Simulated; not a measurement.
Starting cell, SiO$_{2}$ (space group C222_1):

```yaml
crystal:
  lattice:
    - [2.45001, -4.40186, 0.00000]
    - [2.45001, 4.40186, 0.00000]
    - [0.00000, 0.00000, 8.13735]
  atoms:
    - { symbol: Si, position: [0.43271, 0.76033, 0.06279] }
    - { symbol: Si, position: [0.56729, 0.23967, 0.56279] }
    - { symbol: Si, position: [0.76033, 0.43271, 0.93721] }
    - { symbol: Si, position: [0.23967, 0.56729, 0.43721] }
    - { symbol: O, position: [0.12862, 0.56763, 0.94828] }
    - { symbol: O, position: [0.87138, 0.43237, 0.44828] }
    - { symbol: O, position: [0.56763, 0.12862, 0.05172] }
    - { symbol: O, position: [0.43237, 0.87138, 0.55172] }
    - { symbol: O, position: [0.65411, 0.34589, 0.75000] }
    - { symbol: O, position: [0.34589, 0.65411, 0.25000] }
    - { symbol: O, position: [0.30286, 0.30286, 0.50000] }
    - { symbol: O, position: [0.69714, 0.69714, 0.00000] }
```

A phonon eigenvector at Γ is frozen into this cell: atom i moves by Q times the vector below, so Q is the largest atomic displacement, in Å. The cell is held.

```
atom       x       y       z
----  ------  ------  ------
Si1   -0.097   0.463  -0.173
Si2    0.097  -0.463  -0.173
Si3    0.097   0.463  -0.173
Si4   -0.097  -0.463  -0.173
O5    -0.734  -0.657   0.174
O6     0.734   0.657   0.174
O7     0.734  -0.657   0.174
O8    -0.734   0.657   0.174
O9     0.017   0.000  -0.110
O10   -0.017   0.000  -0.110
O11    0.000  -0.179   0.370
O12    0.000   0.179   0.370
```

The numbers are results of LDA (plane waves to 420 eV, PAW, scalar-relativistic), not measurements. k mesh 6×6×4 (Γ-centred), Fermi-Dirac smearing 0.05 eV. The energy includes the smearing's −TS. SiO2 was relaxed with its symmetry unable to fall. This is one of several known forms of SiO2; the measured ambient cells at hand have space group No. 92 or 136 or 152 or 180. The zero of ΔE is the undisplaced structure.

| Q (Å) | ΔE (meV/cell) |
|---|---|
| -0.1000 | 307 |
| -0.0833 | 212 |
| -0.0667 | 136 |
| -0.0500 | 76 |
| -0.0333 | withheld |
| -0.0167 | 8 |
| 0.0000 | 0 |
| 0.0167 | 8 |
| 0.0333 | withheld |
| 0.0500 | 76 |
| 0.0667 | 136 |
| 0.0833 | 212 |
| 0.1000 | 307 |

Fit an even polynomial form (powers 2, 4) to the given rows and predict ΔE at Q = 0.0333.

Least squares on the 11 given rows: ΔE = (30340)·Q² + (35160)·Q⁴, in meV/cell with Q in Å; root-mean-square residual 0.3 meV/cell. At 0.0333 the fit gives 34 meV/cell; the calculation gives 34 meV/cell, the same to the digits shown. The quadratic term alone would give 34 meV/cell.

(For displaced atoms, the force is minus the slope of the energy, and its curvature is a force constant, which sets phonon frequencies.)
